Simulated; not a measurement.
input.yaml:

```yaml
crystal:
  lattice:
    - [4.1403040728, 0.0, 0.0]
    - [0.0, 4.1403040728, 0.0]
    - [0.0, 0.0, 6.9021203747]
  atoms:
    - { symbol: Pa, position: [0.0, 0.5, 0.0], spin: 1.01 }
    - { symbol: Pa, position: [0.5, 0.0, 0.5], spin: 1.01 }
    - { symbol: S, position: [0.0, 0.0, 0.25] }
    - { symbol: S, position: [0.0, 0.0, 0.75] }
basis:
  ecutwfc: 420
  ecutrho_ratio: 4
kpoints:
  mp_grid: { grid: [4, 4, 4] }
hamiltonian:
  xc: pbe
scf:
  occupations: { method: gaussian, width: 0.05 }
output:
  forces: true
  stress: true
  eigenvalues: true
  populations: true
magnetization:
  spin_polarized: true
relax:
  f_tol: 0.01
  max_steps: 40
  cell: { stress_tol: 0.1, fix: [volume] }
```

This is a trial structure: such lanthanide and actinide compounds mostly take the rock-salt structure.

The output:

```
band count auto-derived: 37 (N_el = 38.0; filled up to band 19; 25 by the electrons, moments and atoms)
Pseudopotentials: kind: paw
Pseudopotential: Pa, paw, valence charge 13, recommended cutoff 420 eV (normal), Pa.paw
Pseudopotential: S, paw, valence charge 6, recommended cutoff 420 eV (normal), S.paw
Crystal: 4 atoms, lattice volume = 118.317 Å³
Basis set: ecut = 420 eV, 2287 PW (Γ), exchange–correlation on 60×60×96 points (8 copies of the dense FFT grid, shifted against one another)
Bands: 37, of which v1, the nominal top of the filled ones, is band 19 counted from 1 (18 counted from 0)
Symmetry: 16 space group operations
Space group: P42/mmc (ITA 131), of the structure as read, at distance tolerance 4.9e-5 Å
Magnetic group: BNS 131.435 (UNI 1095), of the structure as read, at distance tolerance 4.9e-5 Å
k-points: 18 of 64
Initial density: superposition of atomic densities (chi_scale 0.1, normalization cell, long waves kept (reshape's long-wave potential 0.00 eV rms))
Starting moments: Σ|m| = 2.02 μB on 2 of 4 sites
Initial wavefunctions: pseudopotential atomic-orbital guess
Functional: x = pbe(κ = 0.804, μ = 0.21951), c = pbe(β = 0.06672)
iter 1 solved again at ethr=1.29e-3 eV; its pass at ethr=3.10e-3 eV (dr2=4.91e-1 eV) is discarded
```

SCF trace (energy estimate counted from the last row; the run made several SCF loops, for ionic steps, more bands or searches for a lower state, numbered loop.iteration):
```
iteration  ΔE (eV)  density residual (eV)  M (μB)
      1.1    0.163                4.91e-1   1.252
      1.2    0.177                3.18e-1   1.269
      1.3    0.079                5.20e-2   1.465
      1.4    0.032                1.35e-2   2.003
      1.5    0.008                1.55e-3   2.709
      1.6    0.006                2.64e-4   2.727
      1.7    0.005                5.00e-5   2.741
      1.8    0.005                1.40e-5   2.737
      1.9    0.005                2.25e-6   2.738
     1.10    0.005                1.10e-7   2.739
     1.11    0.005                9.72e-9   2.739
     1.12    0.005                1.00e-8   2.739
     1.13    0.005                1.27e-9   2.739
        …        …                      …       …
      3.2    0.000                3.50e-9   2.771
      3.3    0.000               4.90e-10   2.771
      3.4    0.000               3.66e-11   2.771
      3.5    0.000               8.76e-12   2.771
```

```
SCF converged after 5 iterations
Magnetization: 2.7711 μB (20.3855 up, 17.6145 down)
Absolute magnetization: 2.8433 μB (∫|ρ↑−ρ↓|, with the PAW one-centre terms)
Per-site moments (μB) at R_I (Å): [(0.89052, 1.11376), (0.89052, 1.11376), (0.01323, 1.11376), (0.01323, 1.11376)]
Free energy (F): -29102.665019 eV
E sigma→0 (E₀):  -29102.661070 eV
Entropy (-TS):   -0.007898 eV (-1.974 meV/atom)
Fermi energy:    10.677573 eV
--- Per-component energies (eV) ---
  E_band       = -103.823486
  E_kinetic    = 705.762155
  E_local      = -1468.712334  (includes V_loc(G=0)·N_el)
  E_nonlocal   = 450.141156
  E_hartree    = 477.693531
  E_xc         = -658.270110
  E_vxc        = -523.406657  (∫ρ·V_xc dr)
  E_paw        = -26129.950433  (= ΣΔE_a)
  E_vpaw       = -222.994914  (= ΣTr[D̂ρ^β])
  E_aug_tail   = 0.000010  (compensation charges beyond the density's cutoff)
  E_ewald      = -2479.321098
  E_smearing   = -0.007898  (= −TS)
--- Forces (eV/Å), atoms counted from 1 ---
  atom   1  Pa     0.00000000     0.00000000     0.00000000
  atom   2  Pa     0.00000000     0.00000000     0.00000000
  atom   3  S      0.00000000     0.00000000     0.00000000
  atom   4  S      0.00000000     0.00000000     0.00000000
--- Stress (GPa, compression-positive) ---
       -2.365832       0.000000       0.000000
        0.000000      -2.365832       0.000000
        0.000000       0.000000      -2.337495
  P = ⅓ Tr σ = -2.3564 GPa (-23.564 kbar)
--- Relaxed structure (2 steps of the walk, 2 accepted, 1 SCFs on fresh bases) ---
  F+E_penalty+E_count = -29102.66501907 eV   max|allowed force component| = 6.939e-18 eV/Å   (the final SCF, on the basis selected at the relaxed cell)
  cell:  # Å, volume = 118.3170 Å³
    - [4.10914, 0.0, 0.0]
    - [0.0, 4.10914, 0.0]
    - [0.0, 0.0, 7.00721]
  atoms:
    - { symbol: Pa, position: [0.00000, 0.5, 0.00000] }
    - { symbol: Pa, position: [0.5, 0.00000, 0.5] }
    - { symbol: S, position: [0.00000, 0.00000, 0.25] }
    - { symbol: S, position: [0.00000, 0.00000, 0.75] }
--- Löwdin populations: 4 sites ---
  site symbol       q [e]    m [muB]
     0     Pa     13.0724     1.4097
     1     Pa     13.0724     1.4097
     2      S      5.8449    -0.0497
     3      S      5.8449    -0.0497
```

In short (PBE): energy lowered by 1.3 meV/atom, pressure -2.4 GPa, gap on the mesh zero (metallic), site spin moments Pa 0.89 μB.

Absolute energies hang on the potentials; compare differences alone.

No spin–orbit coupling, a notable omission for heavy elements. Site moments are of spin, integrated over atomic spheres. The k-mesh is coarse, so small energy differences aren't converged.

Of two timed runs behind this (inputs of 4 atoms), the shorter took 46 s of wall time and the longer 2.2 min, on 2 threads (processor not recorded). For example: PBE fixed-volume relaxation, 46 s. The program was a development build.
